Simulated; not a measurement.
Relaxed bulk ZrIn3:

```cif
data_structure
_symmetry_space_group_name_H-M 'I4/mmm'
_symmetry_Int_Tables_number 139
_cell_length_a 4.2901
_cell_length_b 4.2901
_cell_length_c 9.9441
_cell_angle_alpha 90.000
_cell_angle_beta 90.000
_cell_angle_gamma 90.000
_cell_volume 183.02
loop_
_atom_site_label
_atom_site_type_symbol
_atom_site_symmetry_multiplicity
_atom_site_Wyckoff_symbol
_atom_site_fract_x
_atom_site_fract_y
_atom_site_fract_z
_atom_site_occupancy
Zr1 Zr 2 a 0.00000 0.00000 0.00000 1
In1 In 4 d 0.50000 0.00000 0.25000 1
In2 In 2 b 0.50000 0.50000 0.00000 1
```

Miller indices refer to the conventional cell of I4/mmm (No. 139), a = 4.290 Å, b = 4.290 Å, c = 9.944 Å, α = 90.00°, β = 90.00°, γ = 90.00°.

The (101) slab of 12 planes, 10.8 Å thick with 15 Å of vacuum as cut; outer planes Zr (top) and In (bottom).

Method: DFT PBE, scalar-relativistic, plane waves, PAW. Cutoff 420 eV; k points 9×7×1 on the computed 12-atom cell (Γ-centred); Gaussian smearing, width 0.10 eV; no spin polarisation. The cell repeats along c with a dipole correction in the vacuum.

The slab's middle planes relax by over 3 % too, so it holds no bulk-like region.

Results for the relaxed slab:

```yaml
Surface_energy_mean_of_both_faces: 1.30 J/m²
Work_function: 3.17 eV (top), 4.19 eV (bottom)
Dipole_of_the_slab_along_+c_per_cell: 0.13 e·Å
```

Relaxation lowers the energy by 0.209 J/m² a face; the largest move is 0.421 Å.

| plane (bottom to top) | atoms | spacing to next, bulk (Å) | relaxed (Å) | change (%) |
| --- | --- | --- | --- | --- |
| 1 | In | 0.985 | 0.654 | -33.6 |
| 2 | In | 0.985 | 1.364 | +38.5 |
| 3 | In | 0.985 | 0.847 | -14.0 |
| 4 | Zr | 0.985 | 1.004 | +2.0 |
| 5 | In | 0.985 | 0.989 | +0.4 |
| 6 | In | 0.985 | 1.060 | +7.6 |
| 7 | In | 0.985 | 0.900 | -8.6 |
| 8 | Zr | 0.985 | 1.077 | +9.4 |
| 9 | In | 0.985 | 0.996 | +1.1 |
| 10 | In | 0.985 | 1.314 | +33.4 |
| 11 | In | 0.985 | 0.280 | -71.6 |
| 12 | Zr |  |  |  |

Wall times, where recorded: PBE single point (2 runs, 4 to 12 atoms), 15 s to 4.2 min each on one thread (processor not recorded); PBE cell relaxation (4 atoms), 3.4 min on one thread of Arm Neoverse V2; PBE relaxation (12 atoms), 27 min on one thread (processor not recorded). Launch command of the longest: `dft run input.yaml --threads 1 --pin off --max-ram 3072MiB --backend cpu --events-out ev --progress --plain --runs-dir out`. Each time covers all that its run computed. Some hosts were shared with other jobs. The program was a development build.
